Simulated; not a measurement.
With plane-wave PAW r²SCAN, HfO2 in the orthorhombic phase (Pbca; Hf on 8c, O on 8c, O on 8c) relaxes to a = 5.064 Å, b = 10.013 Å, c = 5.230 Å. O on 8c has 3 nearest neighbours from 2.04 Å (trigonal planar). Its formation energy from the elements is -3.75 eV/atom, with no fitted shifts.

The Kohn–Sham gap is 4.83 eV (indirect). The screened hybrid HSE06 puts the gap at 5.97 eV. Gap from r²SCAN with spin–orbit coupling: 4.82 eV. The electron mass is 0.97, 0.97, 2.4 mₑ (principal values). The hole mass is 1.5, 1.9, 6.1 mₑ (principal values).

An equation-of-state fit gives a bulk modulus of 2340 kbar. The elastic constants imply a Debye temperature near 510 K. Bader charges are Hf +2.74, O -1.37 to -1.36 e.

The first step of the workflow began from a Materials Project structure, measured or hypothetical; the Crystallography Open Database files this formula in space group No. 61, but the cells were not matched. It is not the phase usual at ambient conditions (space group No. 14, 29). The r²SCAN relaxation kept the symmetry of its start; whether a distortion lowers the energy is not shown. The run is not spin-polarised. The references are the lowest solids computed at this level, not always the standard phases (solids in place of the gases). Scalar-relativistic: spin–orbit coupling is off unless named, which matters more the heavier the elements.

Potentials: the earlier of the program's two PAW sets. The files were generated under PBE; for other functionals the program regenerates the frozen cores, and for LDA and PBEsol the local potential too.
